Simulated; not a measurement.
Input and command of a calculation (plane waves; scalar-relativistic PAW potentials unless the input names others):

```yaml
crystal:
  lattice:
    - [0.0, 4.7845498536, 4.7845498536]
    - [4.7845498536, 0.0, 4.7845498536]
    - [4.7845498536, 4.7845498536, 0.0]
  atoms:
    - { symbol: Rb, position: [0.75, 0.75, 0.75] }
    - { symbol: Rb, position: [0.25, 0.25, 0.25] }
    - { symbol: In, position: [0.5, 0.5, 0.5] }
    - { symbol: Bi, position: [0.0, 0.0, 0.0] }
    - { symbol: F, position: [0.7642827441, 0.2357172559, 0.2357172559] }
    - { symbol: F, position: [0.2357172559, 0.2357172559, 0.7642827441] }
    - { symbol: F, position: [0.2357172559, 0.7642827441, 0.7642827441] }
    - { symbol: F, position: [0.2357172559, 0.7642827441, 0.2357172559] }
    - { symbol: F, position: [0.7642827441, 0.2357172559, 0.7642827441] }
    - { symbol: F, position: [0.7642827441, 0.7642827441, 0.2357172559] }
basis:
  ecutwfc: 420
kpoints:
  mp_grid: { grid: [0, 6, 6] }
hamiltonian:
  xc: pbesol
scf:
  occupations: { method: gaussian, width: 0.05 }
  max_iter: 75
output:
  forces: true
  eigenvalues: true
  stress: true
```

```bash
dft run input.yaml --threads 2 --pin off --max-ram 5120MiB --backend cpu --events-out ev --progress --plain --runs-dir out
```

**Question.** What is wrong with this input?

**Answer.** The program refuses it, because of a mesh with a zero (kpoints.mp_grid.grid: [6, 6, 6] → [0, 6, 6]). With the sound run's settings it is accepted.

Abridged log:
```
Error: invalid value for `kpoints.mp_grid.grid`: each dimension must be in 1..=255
```